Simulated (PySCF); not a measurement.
# H3FTi (SMILES [F][TiH3]): values from several kinds of calculation

| quantity | value | level | conditions |
|---|---|---|---|
| dipole moment | 0.71 D | CAM-B3LYP/def2-TZVPD, PySCF | [1] |
| dipole moment | 0.45 D | PBE/def2-TZVPD, PySCF | [1] |
| highest occupied level | -10.59 eV | CAM-B3LYP/def2-TZVPD, PySCF | [1] |
| highest occupied level | -7.59 eV | PBE/def2-TZVPD, PySCF | [1] |
| mean static polarisability | 44.1 bohr³ | CAM-B3LYP/def2-TZVPD, PySCF | [1] |
| mean static polarisability | 45.6 bohr³ | PBE/def2-TZVPD, PySCF | [1] |
| orbital gap | 8.75 eV | CAM-B3LYP/def2-TZVPD, PySCF | [1] |
| orbital gap | 3.31 eV | PBE/def2-TZVPD, PySCF | [1] |

[1] gas phase, geometry PBE0-D3(BJ)/def2-TZVP.

Each value carries the errors of the level beside it; levels differ from row to row.
